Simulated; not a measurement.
In r²SCAN in a plane-wave PAW code, BN in the hexagonal phase (P6_3mc; B on 2a, B on 2b, N on 2a, N on 2b) relaxes to a = 2.548 Å, c = 8.375 Å. B on 2a has 4 nearest neighbours from 1.56 Å (tetrahedral); B on 2b has 4 nearest neighbours from 1.56 Å (tetrahedral); N on 2a has 4 nearest neighbours from 1.56 Å (tetrahedral); N on 2b has 4 nearest neighbours from 1.56 Å (tetrahedral). Against the elements it lies at -1.30 eV/atom, with no fitted shifts.

The Kohn–Sham gap is 6.08 eV (indirect). The valence maximum lies at Γ and the conduction minimum at M (3 equivalent valleys). The screened hybrid HSE06 puts the gap at 6.91 eV. The electron mass is 0.35, 0.48, 0.77 mₑ (principal values).

An equation-of-state fit gives a bulk modulus of 392 GPa. The relaxed-ion elastic constants in GPa are C11 = 967, C12 = 138, C13 = 69.5, C33 = 1040, C44 = 361. The elastic constants imply a Debye temperature near 1940 K. Perturbation theory gives ε∞ = 4.44 (xx = yy), 4.53 (zz). Letting the ions move raises it to ε0 = 6.80 (xx = yy), 7.10 (zz). Born charges are B +1.95 to +1.98, N -1.97 to -1.96 e. The phonon dispersion is stable (no imaginary branch). Without the LO–TO term the highest mode at Γ lies at 1262 cm⁻¹. Bader charges are B +2.25 to +2.26, N -2.26 to -2.25 e.

The cell is a constructed one: a structure type filled with these elements. Its sites differ from those of the usual phase in this space group: another stacking or structure type. The r²SCAN relaxation kept the symmetry of its start. The references are the lowest solids computed at this level, not always the standard phases (solids in place of the gases).

Potentials: the later of the program's two PAW sets.
